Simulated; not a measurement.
TiAs:
```yaml
crystal:
  lattice:
    - [3.15230, 0.00000, 0.00000]
    - [0.00000, 3.15230, 0.00000]
    - [0.00000, 0.00000, 3.15230]
  atoms:
    - { symbol: Ti, position: [0.00000, 0.00000, 0.00000] }
    - { symbol: As, position: [0.50000, 0.50000, 0.50000] }
```

Relaxed with PBEsol. Special points in fractions of this cell's reciprocal vectors: Γ (0.000, 0.000, 0.000); X (0.000, 0.500, 0.000); M (0.500, 0.500, 0.000); R (0.500, 0.500, 0.500).

Q: List the band energies nearest the Fermi level at these points for the unnamed program at the PBEsol with spin–orbit coupling level (PAW).

A: In eV from the Fermi level; about four levels below and three above (degenerate sets whole), none deeper than 8.9 eV; points with the same levels are listed once.

```csv
k,below,above
Γ,-1.32 -1.32 -1.32 -1.32,0.64 0.64 1.01 1.01 1.01 1.01
X,-0.93 -0.93 -0.49 -0.49,2.14 2.14 2.93 2.93
M,-4.34 -4.34 -1.30 -1.30,0.86 0.86 0.88 0.88
R,-4.88 -4.88 -4.88 -4.88,3.01 3.01 3.01 3.01
```

Space group Pm-3m (CsCl type). A made-up cell: these elements were put on the sites of a structure type; neither database checked (COD, Materials Project) lists it. COD files the formula under space group No. 194, so this cell is another polymorph or a model. Its standing as an ambient phase is unchecked. The cell was relaxed with PBEsol under the symmetry of its start. At this level the phase is mechanically unstable. The run is not spin-polarised.

Potentials: the earlier of the program's two PAW sets. The files were generated under PBE; for other functionals the program regenerates the frozen cores, and for LDA and PBEsol the local potential too.
